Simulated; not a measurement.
Molecular dynamics on a 1×1×1 supercell (3 atoms) of HgI2 (fluorite), relaxed with r2SCAN. Forces come from PBEsol: constant energy and volume (NVE), velocities drawn at 800 K, steps of 3 fs. Computed, non-magnetic; the trajectory is short and the cell small, so nothing here is a converged average. The structure comes from a prototype and may be hypothetical.

```yaml
crystal:
  lattice:
    - [0.0, 3.8393698137, 3.8393698137]
    - [3.8393698137, 0.0, 3.8393698137]
    - [3.8393698137, 3.8393698137, 0.0]
  atoms:
    - { symbol: Hg, position: [0.0, 0.0, 0.0] }
    - { symbol: I, position: [0.25, 0.25, 0.25] }
    - { symbol: I, position: [0.75, 0.75, 0.75] }
kpoints:
  mp_grid: { grid: [4, 4, 4] }
hamiltonian:
  xc: pbesol
scf:
  occupations: { method: fermi_dirac, width: 0.069 }
md:
  ensemble: nve
  temperature: 800
  timestep: 3.0
  n_steps: 30
  initial_velocities: maxwell_boltzmann
  seed: 2980
```

Command: `dft run input.yaml --threads 4 --pin off --max-ram 3686MiB --backend cpu --events-out ev --progress --plain --runs-dir out`. Wall time 47 s on 4 threads of Arm Neoverse V2, with other jobs on the host, load about 0.7 per core; peak host memory 0.51 GiB.

```
step  t (fs)  T (K)  free energy F from step 0 (meV/atom)  kinetic energy (meV/atom)  largest force (eV/Å)
   0       0    800                                   0.0                       68.9                  0.00
   1       3    800                                   0.0                       69.0                  0.01
   2       6    801                                  -0.1                       69.0                  0.02
   3       9    802                                  -0.2                       69.1                  0.03
   4      12    804                                  -0.3                       69.3                  0.04
   5      15    806                                  -0.5                       69.5                  0.05
   6      18    809                                  -0.7                       69.7                  0.05
   7      21    812                                  -1.0                       69.9                  0.06
   8      24    815                                  -1.3                       70.2                  0.07
   9      27    818                                  -1.6                       70.5                  0.07
  10      30    822                                  -1.9                       70.8                  0.08
  11      33    825                                  -2.2                       71.1                  0.09
  12      36    829                                  -2.5                       71.4                  0.10
  13      39    832                                  -2.8                       71.7                  0.11
  14      42    836                                  -3.1                       72.0                  0.12
  15      45    839                                  -3.4                       72.3                  0.13
  16      48    842                                  -3.6                       72.5                  0.14
  17      51    844                                  -3.8                       72.7                  0.15
  18      54    846                                  -3.9                       72.9                  0.16
  19      57    846                                  -4.0                       72.9                  0.18
  20      60    846                                  -4.0                       72.9                  0.21
  21      63    845                                  -3.9                       72.9                  0.24
  22      66    843                                  -3.8                       72.7                  0.27
  23      69    840                                  -3.5                       72.4                  0.31
  24      72    836                                  -3.1                       72.0                  0.35
  25      75    830                                  -2.6                       71.5                  0.39
  26      78    822                                  -1.9                       70.9                  0.44
  27      81    814                                  -1.2                       70.1                  0.49
  28      84    804                                  -0.3                       69.3                  0.54
  29      87    792                                   0.6                       68.3                  0.59
  30      90    780                                   1.7                       67.2                  0.64
```

The temperature goes from 800 K to 780 K in 90 fs. The conserved energy stays within 0.02 meV an atom. 

Positions (Å) and forces (eV/Å) at step 30:
```
Hg   0.052  -0.261   0.114    -0.268  -0.005  -0.280
I    1.947   2.073   1.891    -0.211   0.177  -0.117
I    5.649   6.019   5.607     0.478  -0.172   0.397
```
